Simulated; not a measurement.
Input and command of a plane-wave DFT calculation:

```yaml
crystal:
  lattice:
    - [4.3519407195, 0.0, 0.0]
    - [0.0, 5.3115100632, 0.0]
    - [0.0, 0.0, 3.3158016588]
  atoms:
    - { symbol: Li, position: [0.2004, 0.3787, 0.0] }
    - { symbol: Li, position: [0.7996, 0.6213, 0.0] }
    - { symbol: Li, position: [0.7004, 0.1213, 0.5] }
    - { symbol: Li, position: [0.2996, 0.8787, 0.5] }
    - { symbol: Ge, position: [0.0, 0.0, 0.0] }
    - { symbol: Ge, position: [0.5, 0.5, 0.5] }
basis:
  ecutwfc: 420
kpoints:
  mp_grid: { grid: [4, 4, 6] }
hamiltonian:
  xc: pbe
scf:
  occupations: { method: gaussian, width: 0.1 }
  lower_state_search: "off"
output:
  forces: true
  stress: true
  eigenvalues: true
relax:
  adjacent_minimum: "off"
  f_tol: 0.04
  max_steps: 70
  cell: { stress_tol: 0.4 }
```

```bash
dft run input.yaml --threads 1 --pin off --max-ram 2560MiB --backend cpu --events-out ev --progress --plain --runs-dir out
```

Processor: Intel(R) Xeon(R) Platinum 8488C (Sapphire Rapids), 1 thread, on a host shared with other jobs.

Task: Estimate time, memory and problem size.

Result: About 100 s on 1 thread of Intel(R) Xeon(R) Platinum 8488C (Sapphire Rapids), on a shared host, peak memory 0.43 GiB. It solves 26 bands at 36 k points (the mesh reduced by the symmetry that the task leaves, which can be less than the crystal's) with about 1785 plane waves (on the last cell), in 160 SCF iterations over 26 ionic steps.
